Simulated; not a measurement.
According to plane-wave PAW PBE, LaP$_{2}$Pd$_{2}$ in the tetragonal phase (I4/mmm; La on 2a, P on 4e, Pd on 4d) relaxes to a = 4.219 Å, c = 10.004 Å. Against the elements it lies at -1019 meV/atom, with no fitted shifts.

Electronic character: metallic (no gap).

The bulk modulus is 123 GPa. The highest mode at Γ lies at 371 cm⁻¹. Bader charges are La +1.55, P -0.51, Pd -0.26 e.

The workflow started from a Materials Project entry (that database holds measured and hypothetical structures alike); the Crystallography Open Database copy checked does not list it. Its standing as an ambient phase is unchecked. The PBE relaxation kept the symmetry of its start; of distortions, only those at the zone centre were tested. No spin polarisation was allowed. As this level gives no gap, phonon frequencies hold no LO–TO term and depend on the k-mesh and smearing (Fermi–Dirac, 0.1 eV here). The references are the lowest solids computed at this level, not always the standard phases. Spin–orbit coupling is left out wherever it is not named.

Potentials: the later of the program's two PAW sets.
